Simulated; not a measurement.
The relaxed structure here is a generated cell of BAs: the first start was made by placing the elements on the sites of a structure type, and the end was not matched to a known phase here, so it may be hypothetical. Known forms of BAs include space group No. 216.

The end point of a relaxation of BAs. Space group P4/mmm (No. 123). Level of theory: PBEsol (plane waves to 420 eV, PAW, scalar-relativistic).

```cif
data_AsB
_chemical_formula_sum 'B1 As1'
_space_group_name_H-M_alt 'P4/mmm'
_space_group_IT_number 123
_space_group_name_Hall '-P 4 2'
_cell_length_a 3.11750
_cell_length_b 3.11750
_cell_length_c 2.59571
_cell_angle_alpha 90.000
_cell_angle_beta 90.000
_cell_angle_gamma 90.000
loop_
_atom_site_label
_atom_site_type_symbol
_atom_site_symmetry_multiplicity
_atom_site_Wyckoff_symbol
_atom_site_fract_x
_atom_site_fract_y
_atom_site_fract_z
_atom_site_occupancy
B1 B 1 b 0.00000 0.00000 0.50000 1
As1 As 1 d 0.50000 0.50000 0.50000 1
```

| Item | Value |
|---|---|
| Volume per atom | 12.61 Å³ |
| Band gap | zero (metallic) |
| Density of states at the Fermi level | about 0.32 states/eV/atom (0.05 eV Fermi–Dirac broadening, 15×15×18 k-mesh) |
| Shortest distances | As–B 2.20 Å; B–B 2.60 Å; As–As 2.60 Å |
| k-mesh | 15×15×18 |

Band energies at high-symmetry points (eV from the Fermi level; labels of this space group; no spin-orbit coupling), from −5 eV up to 3.2 eV:

| point | energies |
|---|---|
| Γ | -2.96 -2.96 -1.13 3.16 |
| X | 0.90 0.94 2.77 |
| M | – |
| Z | -0.88 -0.88 2.20 |
| R | -3.11 2.50 |
| A | -3.99 -2.99 -1.29 |

No spin polarisation in the result.

The run could not lose the symmetry of its start: the end is stationary, and may be a saddle point rather than a minimum.

It was reached from a disturbed copy of a Pm-3m (No. 221) cell (CsCl type), against which it lies -0.47 eV/atom.
